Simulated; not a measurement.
In PBEsol in a plane-wave PAW code, Te in the diamond structure (Fd-3m) relaxes to a = 7.057 Å. Te has 4 nearest neighbours from 3.06 Å (tetrahedral).

Electronic character: metallic (no gap).

The bulk modulus is 30.6 GPa.

The start of the workflow was typed in or built on a structure type; neither database checked (COD, Materials Project) lists it. It is not the phase usual at ambient conditions (space group No. 152). The cell was relaxed with PBEsol under the symmetry of its start; whether a distortion lowers the energy is not shown. Scalar-relativistic: spin–orbit coupling is off unless named, which matters more the heavier the elements.

Potentials: the earlier of the program's two PAW sets. The files were generated under PBE; for other functionals the program regenerates the frozen cores, and for LDA and PBEsol the local potential too.
